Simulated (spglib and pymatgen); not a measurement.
**ZnS: a form to analyse**

A powder of ZnS is trigonal.

Simulated powder pattern, Cu Kα, λ = 1.54184 Å (kinematic, ideal powder, no thermal factors, no anomalous dispersion; the 18 strongest lines at most, above 1 %, up to 2θ = 90°):

| 2θ (°) | I/Imax (%) |
|---|---|
| 26.91 | 11 |
| 27.10 | 14 |
| 27.21 | 8.7 |
| 27.90 | 23 |
| 28.07 | 61 |
| 28.43 | 40 |
| 28.51 | 79 |
| 28.63 | 27 |
| 29.26 | 12 |
| 29.73 | 15 |
| 30.75 | 9.3 |
| 46.79 | 23 |
| 46.91 | 100 |
| 47.72 | 17 |
| 48.19 | 12 |
| 50.60 | 9.3 |
| 55.81 | 66 |
| 87.16 | 16 |

Q: Assign Miller indices and find the cell.

A: Centring R, a = b = 3.874 Å, c = 169.036 Å, α = β = 90.00°, γ = 120.00°. Lines: 26.91° (0 1 -1 8), 27.10° (1 0 -1 10), 27.21° (0 1 -1 11), 27.90° (1 0 -1 16), 28.07° (0 1 -1 17), 28.43° (1 0 -1 19), 28.51° (0 0 0 54), 28.63° (0 1 -1 20), 29.26° (0 1 -1 23), 29.73° (1 0 -1 25), 30.75° (0 1 -1 29), 46.79° (0 1 -1 71), 46.91° (1 1 -2 0), 47.72° (1 0 -1 73), 48.19° (0 1 -1 74), 50.60° (1 0 -1 79), 55.81° (1 1 -2 54), 87.16° (3 0 -3 0). The structure behind the pattern has space group R3m, hexagonal axes (No. 160); the lines alone need not fix it.

The structure is the DFT-relaxed one (GGA, GGA+U or r2SCAN) of Materials Project entry mp-1202023. Worked out with spglib and pymatgen to 0.01 Å.
